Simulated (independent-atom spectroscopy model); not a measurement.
Calculated core-loss signals from Born partial cross sections, each subshell integrated from its own tabulated edge; fine structure, white lines and giant resonances are missing. Listed are K, p, d and f edges from 35 to 3200 eV; where a pair is split by more than 0.35 of the window only the lower edge is given, and overlap of windows is ignored. Conditions: 80 keV beam, collection semi-angle 20 mrad, window 50 eV.

**Question.** Every element of the compound shows at least one peak. Which elements are present, and in what ratio?

```tsv
edge (eV)	relative intensity
121	24.4
179	100.0
330	13.2
1217	0.70
2223	0.19
```

In this model the signal per atom, relative to the largest, is 0.407 for the peak at 121, 1.00 for the peak at 179.

**Answer.** Zr₅Ge₃. Assignments: 121 Ge M2,3, 179 Zr M4,5, 330 Zr M2,3, 1217 Ge L3, 2223 Zr L3. Intensity over signal per atom gives Ge 24.4/0.407 ≈ 60, Zr 100.0/1.00 ≈ 100, in the ratio 3 : 5.
